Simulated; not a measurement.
How far is this Ga2O from the hull?

Method: DFT PBE, scalar-relativistic, plane waves, PAW. All cells share a 420 eV cutoff and Γ-centred k meshes spaced at most about 0.3 Å⁻¹ (about 0.25 or finer for metals, 2π included). No spin polarisation.

Formation energies are uncorrected and refer to the elements' standard structures at the same level (O₂ as a molecule).

These are static total energies at zero pressure. No dispersion correction is applied, so the spacing and binding between layers, chains or molecules are poorly described (Ga2O P-6m2).

The competitors are the elements and 2 reference phases of this chemical system (from databases or known types: Ga2O, Ga2O3), relaxed at the same level; other known phases may be missing.

The candidate was reached from: In2Bi type (P-6m2).

```cif
data_structure
_symmetry_space_group_name_H-M 'P-6m2'
_symmetry_Int_Tables_number 187
_cell_length_a 3.3750
_cell_length_b 3.3750
_cell_length_c 5.3967
_cell_angle_alpha 90.000
_cell_angle_beta 90.000
_cell_angle_gamma 120.000
_cell_volume 53.23
loop_
_atom_site_label
_atom_site_type_symbol
_atom_site_symmetry_multiplicity
_atom_site_Wyckoff_symbol
_atom_site_fract_x
_atom_site_fract_y
_atom_site_fract_z
_atom_site_occupancy
Ga1 Ga 1 b 0.00000 0.00000 0.50000 1
Ga2 Ga 1 c 0.33333 0.66667 0.00000 1
O1 O 1 f 0.66667 0.33333 0.50000 1
```

**Question.** Is it stable, and against what?

**Answer.** Not stable. Its formation energy is -0.488 eV/atom. The lowest competing mixture at this composition is this:

| phase | space group | source | share of atoms | ΔE_f (eV/atom) |
| --- | --- | --- | --- | --- |
| Ga | - | element | 0.4444 | -0.0013 |
| Ga2O3 | C2/m (No. 12) | Materials Project | 0.5556 | -1.823 |

The lowest database cell of Ga (-0.0013) lies slightly below the reference, hence the non-zero entry.

The mixture lies at -1.013 eV/atom, and the candidate lies 0.52 eV/atom above it (0.53 eV/atom from unrounded values). The candidate matches no cell in the subsets of the Crystallography Open Database and the Materials Project at hand. The margin is far too high for a likely synthesis.
